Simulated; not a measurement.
**SnBi3O: balancing the decomposition**

Level of theory: DFT PBE, scalar-relativistic, plane waves, PAW. Settings: cutoff 420 eV, Γ-centred meshes spaced at most about 0.3 Å⁻¹, and about 0.25 Å⁻¹ or finer for metals (2π included), Gaussian smearing. No spin polarisation.

The zero of energy is the elements' standard structures at the same level (O₂ as a molecule); no fitted shifts are applied. The references include grey tin.

Temperature and zero-point effects are left out. No dispersion correction is applied, so the spacing and binding between layers, chains or molecules are poorly described (SnO P4/nmm). These runs have no spin–orbit coupling, which can matter for Bi.

A trial structure of SnBi3O (reached from: random cell; relaxed: space group P4mm (No. 99), a = 5.038 Å, c = 8.323 Å) has a formation energy of -0.073 eV/atom. At its composition the lowest mixture among the elements and 15 reference phases computed alike (others may be missing) consists of these:

```csv
phase,source,ΔE_f (eV/atom)
Bi (solid),element,0.000
SnO (P4/nmm),COD,-1.261
```

Problem. Write the balanced decomposition and find its energy per atom, per formula unit and per mole of formula units.

Solution. Balancing Sn, Bi and O gives SnBi3O → 3 Bi + SnO. The left side holds 5 atoms, and the products take 3/5 (Bi) and 2/5 (SnO) of them. The mixture therefore lies at 3/5 × (0.000) + 2/5 × (-1.261) = -0.504 eV/atom. The reaction energy is -0.504 − (-0.073) = -0.431 eV/atom. Times 5 atoms that is -2.155 eV per SnBi3O, and times 96.485 it is -208 kJ per mole of SnBi3O. Decomposition is downhill, so the trial structure is unstable against this mixture.
